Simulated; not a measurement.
# KPdO₃: which magnetic state is lowest?

Theory: DFT r2SCAN, scalar-relativistic, plane waves, PAW.

```yaml
crystal:
  lattice:
    - [4.07008, 0.00000, 0.00000]
    - [0.00000, 4.07008, 0.00000]
    - [0.00000, 0.00000, 4.07008]
  atoms:
    - { symbol: K, position: [0.00000, 0.00000, 0.00000] }
    - { symbol: Pd, position: [0.50000, 0.50000, 0.50000] }
    - { symbol: O, position: [0.50000, 0.50000, 0.00000] }
    - { symbol: O, position: [0.50000, 0.00000, 0.50000] }
    - { symbol: O, position: [0.00000, 0.50000, 0.50000] }
```

The plane-wave cutoff is 500 eV, the Γ-centred k-mesh is 10×10×10 and the occupation rule is Gaussian smearing, 0.1 eV. The list of starting moments (μB, in atom order) is 0 1 1 1 1 and the check for lower electronic states after the SCF is off.

All runs keep this geometry, which isn't relaxed for the lowest state (largest force there 0.000 eV/Å, pressure -6.3 GPa) and needn't be a stable compound; relaxing each order would shift the differences by some 8 meV/atom, going by the pressures and a bulk modulus of about 150 GPa. Signs run over the atoms with starting moments. r2SCAN tends to overstate moments in metals, so a weak moment here may be absent in the real material. Site moments are spin moments in atom-centred spheres that scale with the neighbour distance. The states are those that the runs reached from these starts; a lower one can exist.

Problem. Starts tried: no spin; ferromagnetic; ferrimagnetic in the cell, signs +---. Which state comes out lowest, and what are the moments?

Solution. The lowest state is ferromagnetic, reached from the start “ferromagnetic” and the start “ferrimagnetic in the cell, signs +---”, with site moments (μB) Pd -0.60, O -0.45 (×3).

```tsv
start	ends	energy above lowest (meV/atom)	site moments (μB)	gap on mesh (eV)	P (GPa)
no spin	non-magnetic	68.6	none over 0.05	metal	-8.3
ferromagnetic	ferromagnetic	0.00	Pd +0.60, O +0.45 (×3)	metal	-6.3
ferrimagnetic in the cell, signs +---	ferromagnetic	0.00	Pd -0.60, O -0.45 (×3)	metal	-6.3
```

Symmetry holds off the tilts and polar distortions that many cubic perovskites undergo.

Cost: 3 runs of about 1.8 core-minutes in all, on Arm Neoverse V2 (shared hosts).